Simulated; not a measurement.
ZnS:
```
CELL_PARAMETERS angstrom
      3.83431     0.00000     0.00000
     -1.91716     3.32061     0.00000
      0.00000     0.00000     6.27821
ATOMIC_POSITIONS crystal
  Zn 0.66667 0.33333 0.00004
  Zn 0.33333 0.66667 0.50004
  S  0.66667 0.33333 0.62516
  S  0.33333 0.66667 0.12516
```

Relaxed with HSE06. Special points in fractions of this cell's reciprocal vectors: Γ (0.000, 0.000, 0.000); M (0.500, 0.000, 0.000); K (0.333, 0.333, 0.000); A (0.000, 0.000, 0.500); L (0.500, 0.000, 0.500); H (0.333, 0.333, 0.500).

List the band energies nearest the valence-band maximum at these points for DFT-HSE06 with PAW potentials.

In eV from the valence-band maximum; about four levels below and three above (degenerate sets whole), none deeper than 8.9 eV; points with the same levels are listed once.

```tsv
k	below	above
Γ	-0.93 -0.93 -0.07 0.00 0.00	3.35 4.29 7.59 7.59
M	-3.38 -2.30 -1.73 -0.91	4.79 5.50 6.20
K	-3.99 -2.41 -2.41 -2.19	5.34 7.31 7.31
A	-0.48 -0.48 -0.48 -0.48	4.77 4.77 8.04 8.04 8.04 8.04
L	-1.67 -1.67 -1.66 -1.66	4.69 4.69 6.42 6.42
H	-3.18 -3.18 -1.37 -1.37	5.74 5.74 7.48 7.48
```

Space group P6_3mc (wurtzite). The HSE06 relaxation kept the symmetry of its start. The hybrid was solved on a coarse mesh, the path and, where they were found, the r²SCAN edge points; its band edges are the extreme levels among these.

Potentials: the later of the program's two PAW sets.
